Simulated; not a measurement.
CmPb (space group I4_1/amd, from a cell of ThPb)

Method: PBE+U (U_eff = 4 eV on Cm 5f), scalar-relativistic; collinear spin; PAW, 420 eV, Γ-centred 8×8×10 mesh, 0.05 eV Gaussian smearing; PAW files: the program's generated set soft_2.

```yaml
crystal:
  lattice:
    - [-2.32539, 2.32848, 5.60806]
    - [2.32848, -2.32539, 5.60806]
    - [2.32180, 2.32180, -5.60706]
  atoms:
    - { symbol: Cm, position: [0.00034, 0.99966, 0.00000] }
    - { symbol: Cm, position: [0.74966, 0.25034, 0.50000] }
    - { symbol: Pb, position: [0.49990, 0.50010, 0.00000] }
    - { symbol: Pb, position: [0.25010, 0.74990, 0.50000] }
```

The structure was built from a prototype; whether the compound forms in it isn't claimed.

Magnetic state: antiferromagnetic, site spin moments Cm 7.06, -7.06 μB.

Q: Which orbitals carry the states at the Fermi level, and how many states are there?

A: Within 0.1 eV of it: Cm 6d 53 %, Pb 6p 36 % (shares among the projected shells; no valence p shell of Cm is among them). The density of states at the Fermi level is about 2.2 states/eV per cell, averaged over 0.3 eV.

Density of states (tetrahedra, averaged over 0.5 eV; states/eV per cell of 4 atoms; energy in eV from the Fermi level; projections on Löwdin-orthogonalised atomic orbitals, summed over sites):

| E | total | Cm 5f up | Cm 5f down | Pb 6p | Cm 6d up | Cm 6d down |
| --- | --- | --- | --- | --- | --- | --- |
| -5.60 | 28.0 | 13.9 | 13.9 | 0.1 | 0.0 | 0.0 |
| -5.10 | 0.0 | 0.0 | 0.0 | 0.0 | 0.0 | 0.0 |
| -4.60 | 0.0 | 0.0 | 0.0 | 0.0 | 0.0 | 0.0 |
| -4.10 | 0.5 | 0.0 | 0.0 | 0.2 | 0.0 | 0.0 |
| -3.60 | 1.1 | 0.0 | 0.0 | 0.5 | 0.1 | 0.1 |
| -3.10 | 1.7 | 0.0 | 0.0 | 0.8 | 0.2 | 0.2 |
| -2.60 | 2.7 | 0.0 | 0.0 | 1.4 | 0.4 | 0.4 |
| -2.10 | 1.6 | 0.0 | 0.0 | 0.9 | 0.2 | 0.2 |
| -1.60 | 3.3 | 0.0 | 0.0 | 1.6 | 0.7 | 0.7 |
| -1.10 | 3.9 | 0.0 | 0.0 | 1.7 | 0.9 | 0.9 |
| -0.60 | 3.6 | 0.0 | 0.0 | 1.5 | 0.9 | 0.9 |
| -0.10 | 2.3 | 0.0 | 0.0 | 0.8 | 0.6 | 0.6 |
| 0.40 | 2.0 | 0.1 | 0.1 | 0.5 | 0.6 | 0.6 |
| 0.90 | 3.1 | 0.2 | 0.2 | 0.5 | 0.9 | 0.9 |
| 1.40 | 5.1 | 0.5 | 0.5 | 0.7 | 1.4 | 1.4 |
| 1.90 | 9.4 | 2.8 | 2.8 | 0.7 | 1.3 | 1.3 |
| 2.40 | 21.6 | 9.1 | 9.1 | 0.5 | 1.2 | 1.2 |
| 2.90 | 5.0 | 0.8 | 0.8 | 0.7 | 1.1 | 1.1 |
| 3.40 | 2.7 | 0.2 | 0.2 | 0.5 | 0.8 | 0.8 |

Scalar-relativistic only: spin–orbit splittings of the heavy atoms' levels are missing. The run wasn't fully tested for a lower electronic state. Site moments are of spin, integrated over atomic spheres.

The run behind this (4 atoms in its input, 2 SCF iterations) took 2.5 min of wall time on 2 threads (processor not recorded). The program was a development build.
